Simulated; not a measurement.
NiAs in space group P6_3/mmc (No. 194; Ni on 4f, As on 2a, As on 2d) under volume change, r²SCAN in a plane-wave PAW code, shape and atoms relaxed at each volume.

| V (Å³/atom) | E − E(relaxed) (meV/atom) | P (GPa) |
|---|---|---|
| 13.048 | 54.0 | 14.74 |
| 13.478 | 22.6 | 8.98 |
| 13.909 | [?] | [?] |
| 14.339 | 0.0 | 0.00 |
| 14.769 | 4.9 | -3.63 |
| 15.199 | [?] | [?] |
| 15.629 | 40.8 | -9.43 |

### Question
What belongs in the gaps?

### Answer

- 13.909, E − E(relaxed) (meV/atom): 5.3
- 13.909, P (GPa): 4.06
- 15.199, E − E(relaxed) (meV/atom): 19.0
- 15.199, P (GPa): -6.77

### Question
What does a third-order Birch–Murnaghan fit give for V₀, B₀ and B′?

### Answer
V₀ = 14.33 Å³/atom, B₀ = 130 GPa, B′ = 4.1.

The cell is a constructed one: a structure type filled with these elements; the Crystallography Open Database files this formula in space group No. 194, but the cells were not matched. Whether it is the stable phase at ambient conditions was not checked. The r²SCAN relaxation kept the symmetry of its start; its stability against distortions is not shown here. The workflow began spin-polarised and lost its moments. Spin–orbit coupling is left out wherever it is not named.

Potentials: the later of the program's two PAW sets.
